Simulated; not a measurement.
# BiF3-type RaH3

Method: PBEsol, scalar-relativistic; no spin polarisation; PAW, 600 eV, 10×10×10 k-mesh, Gaussian smearing of 0.05 eV; PAW files: the program's generated set soft_2.

```cif
data_structure
_symmetry_space_group_name_H-M 'Fm-3m'
_symmetry_Int_Tables_number 225
_cell_length_a 6.1719
_cell_length_b 6.1719
_cell_length_c 6.1719
_cell_angle_alpha 90.000
_cell_angle_beta 90.000
_cell_angle_gamma 90.000
_cell_volume 235.10
loop_
_atom_site_label
_atom_site_type_symbol
_atom_site_symmetry_multiplicity
_atom_site_Wyckoff_symbol
_atom_site_fract_x
_atom_site_fract_y
_atom_site_fract_z
_atom_site_occupancy
Ra1 Ra 4 a 0.00000 0.00000 0.00000 1
H1 H 4 b 0.50000 0.00000 0.00000 1
H2 H 8 c 0.25000 0.75000 0.75000 1
```

The structure was built from a prototype; whether the compound forms in it isn't claimed.

Q: Which orbitals carry the states at the Fermi level, and how many states are there?

A: Within 0.1 eV of it: H 1s 92 % (shares among the projected shells). The density of states at the Fermi level is about 1.9 states/eV per cell, averaged over 0.3 eV.

Density of states (tetrahedra, averaged over 0.5 eV; states/eV per cell of 4 atoms; energy in eV from the Fermi level; projections on Löwdin-orthogonalised atomic orbitals, summed over sites):

```csv
E,total,H 1s,Ra 7s,Ra 6p
-4.10,0.05,0.02,0.02,0.00
-3.60,0.13,0.06,0.05,0.01
-3.10,0.23,0.11,0.08,0.03
-2.60,0.44,0.23,0.13,0.05
-2.10,1.05,0.68,0.24,0.09
-1.60,2.08,1.66,0.22,0.11
-1.10,2.73,2.40,0.04,0.15
-0.60,1.84,1.62,0.01,0.12
-0.10,1.92,1.64,0.03,0.13
0.40,1.02,0.90,0.01,0.04
0.90,0.31,0.29,0.00,0.00
1.40,0.15,0.15,0.00,0.00
1.90,0.04,0.04,0.00,0.00
2.40,0.00,0.00,0.00,0.00
2.90,0.00,0.00,0.00,0.00
3.40,0.00,0.00,0.00,0.00
3.90,0.00,0.00,0.00,0.00
```

With 23 valence electrons in the calculation's cell and no magnetic order, the bands, two electrons each, can't all be full or empty: band theory demands a metal. A formal count (Ra²⁺, H⁻) falls 1 electron a formula unit short of closing the anions' shells, so the anion bands keep holes, which fits the metal found.

 Spin–orbit coupling, which matters for such heavy elements, is left out. Spin polarisation wasn't tried.

A run of the PBEsol single point behind this (4 atoms in its input) took 11 s on 4 threads of Arm Neoverse N1, with a peak memory of 0.55 GiB. The command was `dft run input.yaml --threads 4 --pin off --max-ram 4096MiB --backend cpu --events-out ev --progress --plain --runs-dir out`. The host was shared, and the program was a development build.
